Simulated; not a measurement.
Level of theory: DFT, PBE+U (U_eff = 4 eV on X's open shell), scalar-relativistic, collinear spin; plane waves to 420 eV with PAW datasets, 8×8×8 k-mesh, Gaussian smearing of 0.05 eV. The datasets are the program's generated set soft_2.

A compound XSi has these computed properties.

```
Space group                                  : Cmcm (No. 63)
Conventional cell                            : a = 4.311 Å, b = 10.872 Å, c = 3.914 Å, α = 90.00°, β = 90.00°, γ = 90.00°
Volume                                       : 22.93 Å³/atom
Band gap                                     : zero (metallic)
Density of states at the Fermi level         : 0.59 states/(eV·atom)
Magnetic state                               : ferromagnetic (the only order tried)
Site spin moments                            : X 7.00 μB
Spin moment of the cell                      : 15.05 μB
Bader charges                                : X 1.03; Si -1.03 e
f electrons (orthogonalised atomic orbitals) : X 7.03
```

Sites: X on 4c, Si on 4c.

Question: Which element is X?
A. Cm
B. Pa
C. Ra
D. Ac

Answer: A. X is Cm, so the compound is CmSi.

This is a trial structure made by placing the elements on a prototype's sites, so it needn't be the stable form.

No spin–orbit coupling, a notable omission for heavy elements. The run wasn't fully tested for a lower electronic state. Site moments are of spin, integrated over atomic spheres.

Timing: the run behind this (4 atoms in its input, 3 SCF iterations) took 4.1 min of wall time on 2 threads (processor not recorded). The command was `dft run input.yaml --threads 2 --pin off --max-ram 2662MiB --backend cpu --events-out ev --progress --plain --runs-dir out`. The program was a development build.
